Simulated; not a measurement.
## Collinear states of CoCl₂

These are results of DFT r2SCAN, scalar-relativistic, plane waves, PAW, not measurements.

```yaml
crystal:
  lattice:
    - [3.54001, 0.00000, 0.00000]
    - [-1.77001, 3.06574, 0.00000]
    - [0.00000, 0.00000, 5.97251]
  atoms:
    - { symbol: Co, position: [0.00000, 0.00000, 0.00000] }
    - { symbol: Cl, position: [0.66667, 0.33333, 0.77826] }
    - { symbol: Cl, position: [0.33333, 0.66667, 0.22174] }
```

| Item | Value |
| --- | --- |
| plane-wave cutoff | 500 eV |
| Γ-centred k-mesh | 12×12×6 |
| occupation rule | Gaussian smearing, 0.02 eV |
| list of starting moments (μB, in atom order) | 3 0 0 |
| check for lower electronic states after the SCF | asked for but not made |

A propagation vector, in units of the reciprocal vectors, doubles the cell, which takes an equally dense mesh. Site moments are spin moments in atom-centred spheres that scale with the neighbour distance. The states are those that the runs reached from these starts; a lower one can exist.

Question: Order the starts by the energy of the state that they reach, lowest first.
A. no spin
B. antiferromagnetic, doubled cell, propagation vector (0, 0, 1/2)
C. ferromagnetic

Answer: B (0.00 meV/atom), C (0.37 meV/atom), A (519 meV/atom).

| start | ends | energy above lowest (meV/atom) | site moments (μB) | gap on mesh (eV) | P (GPa) |
| --- | --- | --- | --- | --- | --- |
| no spin | non-magnetic | 519 | none over 0.05 | metal | -7.3 |
| ferromagnetic | ferromagnetic | 0.37 | Co +2.61, Cl +0.14 (×2) | 1.53 | 0.1 |
| antiferromagnetic, doubled cell, propagation vector (0, 0, 1/2) | antiferromagnetic | 0.00 | Co +2.61, Cl -0.14 (×2), Cl +0.14 (×2), Co -2.61 | 1.55 | 0.1 |

Cost: 3 runs of about 1.7 core-minutes in all, on AMD EPYC 9B45 (Zen 5) (shared hosts).